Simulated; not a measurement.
**GaCu4 and its competing phases**

All numbers below come from DFT PBE, scalar-relativistic, plane waves, PAW. Settings: cutoff 420 eV, Γ-centred meshes spaced at most about 0.3 Å⁻¹, and about 0.25 Å⁻¹ or finer for metals (2π included), Gaussian smearing. No spin polarisation.

Formation energies are uncorrected and refer to the elements' standard structures at the same level.

All energies are static (0 K, no zero-point motion).

The competitors are the elements and 4 reference phases of this chemical system (from databases or known types: Ga2Cu, Ga4Cu9, GaCu3, GaCu4), relaxed at the same level; other known phases may be missing.

The candidate was reached from: random cell.

```cif
data_structure
_symmetry_space_group_name_H-M 'P-6m2'
_symmetry_Int_Tables_number 187
_cell_length_a 3.8993
_cell_length_b 3.8993
_cell_length_c 6.9650
_cell_angle_alpha 90.000
_cell_angle_beta 90.000
_cell_angle_gamma 120.000
_cell_volume 91.71
loop_
_atom_site_label
_atom_site_type_symbol
_atom_site_symmetry_multiplicity
_atom_site_Wyckoff_symbol
_atom_site_fract_x
_atom_site_fract_y
_atom_site_fract_z
_atom_site_occupancy
Ga1 Ga 1 b 0.00000 0.00000 0.50000 1
Cu1 Cu 1 a 0.00000 0.00000 0.00000 1
Cu2 Cu 1 e 0.66667 0.33333 0.00000 1
Cu3 Cu 2 i 0.66667 0.33333 0.32975 1
```

The lowest competing mixture at this composition:

| phase | space group | source | share of atoms | ΔE_f (eV/atom) |
| --- | --- | --- | --- | --- |
| Cu | - | element | 0.2000 | -0.0001 |
| GaCu3 | P6_3/mmc (No. 194) | Materials Project | 0.8000 | -0.096 |

The lowest database cell of Cu (-0.0001) lies slightly below the reference, hence the non-zero entry.

**Question.** What are the hull's energy here, the candidate's formation energy and its margin?

**Answer.** The hull lies at -0.077 eV/atom, the weighted sum of the last column. The candidate has 0.610 eV/atom, which is 0.69 eV/atom above it. The candidate matches no cell in the subsets of the Crystallography Open Database and the Materials Project at hand. A phase this far over the hull is unlikely to be made.
